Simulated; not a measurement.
**A plane-wave run on TlO**

input.yaml

```yaml
crystal:
  lattice:
    - [-3.5224, 3.5224, 3.074414]
    - [3.5224, -3.5224, 3.074414]
    - [3.5224, 3.5224, -3.074414]
  atoms:
    - { symbol: Tl, position: [0.25, 0.25, 0.0] }
    - { symbol: Tl, position: [0.75, 0.75, 0.0] }
    - { symbol: Tl, position: [0.75, 0.25, 0.5] }
    - { symbol: Tl, position: [0.25, 0.75, 0.5] }
    - { symbol: O, position: [0.679, 0.179, 0.858] }
    - { symbol: O, position: [0.179, 0.321, 0.5] }
    - { symbol: O, position: [0.321, 0.821, 0.142] }
    - { symbol: O, position: [0.821, 0.679, 0.5] }
  symmetry: { tolerance: 0.0003 }
kpoints:
  mp_grid: { grid: [7, 7, 7], shift: [0, 0, 0] }
  band_path:
    path:
      - [0.0, 0.0, 0.0]
      - [0.0, 0.0, 0.5]
      - [-0.5, 0.5, 0.5]
      - [0.0, 0.0, 0.0]
      - [0.4404528, 0.4404528, -0.4404528]
      - [-0.4404528, 0.5595472, 0.4404528]
      - [-0.5, 0.5, 0.5]
      - [0.0, 0.0, 0.5]
      - [0.25, 0.25, 0.25]
      - [0.0, 0.5, 0.0]
      - [0.0, 0.0, 0.0]
    npoints: 6
magnetization:
  spin_polarized: false
scf:
  occupations: { method: fermi_dirac }
  lower_state_search: "off"
  max_iter: 200
hamiltonian:
  pseudopotentials: { kind: paw }
  xc: pbe
basis:
  ecutwfc: 420
  fft_grid_basis: typed
output:
  forces: true
  stress: true
  eigenvalues: true
  bader: true
  populations: true
  elf: true
  write_potential: true
  volumetric_format: npy
  dos:
    e_range: [-12, 8]
    de: 0.05
    projected: { site_lists: { O: [O], Tl: [Tl] } }
checkpoint:
  read: saved_state
```

The saved state is an earlier solution for the same cell, perhaps on another mesh. 

Parts of the output:

```
Free energy (F): -48039.0617 eV
Harris-Foulkes:  -48039.0617 eV  (|F-HF|=4.66e-10)
Internal energy: -48039.0418 eV  (E = F + TS)
E sigma→0 (E₀):  -48039.0517 eV
Entropy (-TS):   -0.0198 eV (-2.480 meV/atom)
Fermi energy:    7.6676 eV
--- Per-component energies (eV) ---
  E_band       = -48.3973
  E_kinetic    = 2022.0154
  E_local      = -4899.0994  (includes V_loc(G=0)·N_el)
  E_nonlocal   = 1465.4748
  E_hartree    = 1770.4148
  E_xc         = -1208.2086
  E_vxc        = -932.2851  (∫ρ·V_xc dr)
  E_paw        = -41295.6439  (= ΣΔE_a)
  E_vpaw       = -1245.3418  (= ΣTr[D̂ρ^β])
  E_aug_tail   = 0.0093  (compensation charges beyond the density's cutoff)
  E_ewald      = -5894.0042
  E_smearing   = -0.0198  (= −TS)
--- Forces (eV/Å), atoms counted from 1 ---
  atom   1  Tl     0.0000     0.0000     0.0000
  atom   2  Tl     0.0000     0.0000     0.0000
  atom   3  Tl     0.0000     0.0000     0.0000
  atom   4  Tl     0.0000     0.0000     0.0000
  atom   5  O     -1.1490    -1.1490     0.0000
  atom   6  O      1.1490    -1.1490     0.0000
  atom   7  O      1.1490     1.1490     0.0000
  atom   8  O     -1.1490     1.1490     0.0000
--- Stress (GPa, compression-positive) ---
       -5.3778       0.0000       0.0000
        0.0000      -5.3778       0.0000
        0.0000       0.0000       0.0172
  P = ⅓ Tr σ = -3.5795 GPa (-35.795 kbar)
--- Löwdin populations: 8 sites ---
  site symbol       q [e]
     0     Tl     12.5176
     1     Tl     12.5176
     2     Tl     12.1909
     3     Tl     12.1909
     4      O      6.5954
     5      O      6.5954
     6      O      6.5954
     7      O      6.5954
  spilling = 0.0027 (of n_electrons = 76.0000)
--- Bader charges: 8 sites ---
  site symbol  charge [e]  shift [e]
     0     Tl      0.6964     0.0000
     1     Tl      0.6964     0.0000
     2     Tl      1.1706     0.0022
     3     Tl      1.1706     0.0022
     4      O     -0.9335     0.0011
     5      O     -0.9335     0.0011
     6      O     -0.9335     0.0011
     7      O     -0.9335     0.0011
```

Origin: a known structure type with other elements, at an estimated volume, so it need not be a known compound. Caveats: atoms or cell far from equilibrium.

Cost: the run behind this (8 atoms in its input) took 1.7 min (wall time) on one thread (processor not recorded). The program was a development build.
